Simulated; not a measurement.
KF built on the wurtzite prototype (it has left that coordination), relaxed with r2SCAN, was run under altered settings. All numbers are computed, without spin polarisation but where a row says otherwise.

```yaml
crystal:
  lattice:
    - [4.48500, 0.00000, 0.00000]
    - [-2.24250, 3.88413, 0.00000]
    - [0.00000, 0.00000, 5.27130]
  atoms:
    - { symbol: K, position: [0.33333, 0.66667, 0.93750] }
    - { symbol: K, position: [0.66667, 0.33333, 0.43750] }
    - { symbol: F, position: [0.33333, 0.66667, 0.43750] }
    - { symbol: F, position: [0.66667, 0.33333, 0.93750] }
```

The base run's other keys:
```yaml
kpoints:
  mp_grid: { grid: [6, 6, 4] }
hamiltonian:
  xc: pbe
scf:
  occupations: { method: fixed }
  n_extra_bands: 5
```

It takes 6 iterations with 1835 plane waves at 420 eV and 21 k points, and leaves a mean stress of +1.25 GPa. The gap over this mesh is 5.382 eV. It ran on 4 threads of Arm Neoverse V1, on a shared host.

Outcomes, with energy and stress as changes against the base:
```csv
setting,outcome,ΔF (meV/atom),Δ mean stress (GPa),gap on the mesh (eV),iterations,wall time
basis.ecutwfc: 750,converged,-2.8,0.00,5.381,6,1.4 s
hamiltonian.pseudopotentials: nc (cutoff then 1320 eV),converged,–,0.00,5.374,9,3.5 s
scf.occupations: tetrahedron,"converged, warned",0.0,–,5.382,6,0.75 s
"kpoints.mp_grid.grid: [5, 5, 5]",converged,0.0,0.00,5.382,6,0.58 s
hamiltonian.dispersion: rvv10,refused,–,–,–,–,0.01 s
"kpoints.mp_grid.shift: [0, 0, 0.5]",converged,0.0,0.00,5.581,6,0.57 s
"kpoints.mp_grid.grid: [3, 3, 3]",converged,+0.1,0.00,5.382,6,0.37 s
scf.occupations: methfessel_paxton 1.5,"converged, warned",+1.9,-0.07,5.363,6,0.74 s
scf.convergence.dr2_threshold: 0.0,refused,–,–,–,–,0.01 s
basis.ecutwfc: 600,converged,-2.6,0.00,5.381,6,1.1 s
basis.ecutrho_ratio: 12,converged,0.0,0.00,5.382,6,0.91 s
scf.occupations: fermi_dirac 0.5,converged,-1.1,+0.03,5.390,6,0.75 s
hamiltonian.xc: r2scan (cutoff then 500 eV),converged,–,-1.23,5.961,7,2 s
hamiltonian.xc: b3pw,refused,–,–,–,–,0.01 s
```
A dash marks a value that wasn't obtained or can't be compared. Stress is positive in compression. The base took 0.94 s.

- Warned: band table not solved further, tetrahedron derivatives may miss energy slope.
- hamiltonian.dispersion: rvv10. The program doesn't start. Error: inconsistent input (hamiltonian.dispersion, hamiltonian.xc): `dispersion: rvv10` has no transferable b for PBE exchange — Sabatini et al. (2013) fitted b=6.3 to rPW86, and the PBE refits of Peng & Perdew (2017) are task-dependent (b=6.6 S22 / b=10.0 layered). Use `xc: {exchange: rpw86, correlation […]
- kpoints.mp_grid.shift: [0, 0, 0.5]. The free energy moves by 0.0 meV an atom, the mean stress by 0.00 GPa and the gap on the mesh by +0.199 eV (to 5.581). The gap changes mostly because other points are sampled; a mesh that misses a band edge overestimates it.
- scf.occupations: methfessel_paxton 1.5. The free energy moves by +1.9 meV an atom, the mean stress by -0.07 GPa and the gap on the mesh by -0.020 eV (to 5.363). The term −TS is +18.4 meV an atom, of a sign that arises since this scheme's broadening is partly negative. The width begins to be felt. Warned: smearing energy in gap.
- scf.convergence.dr2_threshold: 0.0. The program doesn't start. Error: invalid value for `scf.convergence.dr2_threshold`: must be finite and > 0; got 0 eV
- scf.occupations: fermi_dirac 0.5. The free energy moves by -1.1 meV an atom, the mean stress by +0.03 GPa and the gap on the mesh by +0.008 eV (to 5.390). The term −TS is -8.6 meV an atom. The width begins to be felt.
- hamiltonian.xc: r2scan. The cutoff follows the functional, from 420 to 500 eV. The mean stress moves by -1.23 GPa and the gap on the mesh by +0.578 eV (to 5.961). It's another functional on the same cell, so totals aren't comparable.
- hamiltonian.xc: b3pw. The input is refused before any iteration. Error: YAML parse error: line 14 column 7: hamiltonian.xc: unknown variant `b3pw`, expected one of […]

Within 1 meV an atom, 0.1 GPa and 0.005 eV of the base stay: scf.occupations: tetrahedron; kpoints.mp_grid.grid: [5, 5, 5]; kpoints.mp_grid.grid: [3, 3, 3]; basis.ecutrho_ratio: 12.
